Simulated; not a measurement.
AlRu (CsCl type), relaxed and computed with several functionals (plane waves, PAW).

```
functional  a (Å)  ΔH_f (eV/atom)  B₀ by P(V) fit (GPa)
----------  -----  --------------  --------------------
r²SCAN          …               …                     …
PBE         3.004           -0.64                   203
PBEsol      2.976           -0.63                   219
```

Problem. What belongs in the gaps?

Solution. 
- r²SCAN, a (Å): 2.982
- r²SCAN, ΔH_f (eV/atom): -0.72
- r²SCAN, B₀ by P(V) fit (GPa): 221

All cells were relaxed under the symmetry of their starts (and spin orders); stability against distortions was not tested throughout. Named crystals with no word on spin ran without spin polarisation. Spin–orbit coupling is left out wherever it is not named.

Potentials: the earlier of the program's two PAW sets. The files were generated under PBE; for other functionals the program regenerates the frozen cores, and for LDA and PBEsol the local potential too.

The program is a plane-wave DFT code.

Formation energies count from the lowest solids of the elements computed at the same level, not from gases.
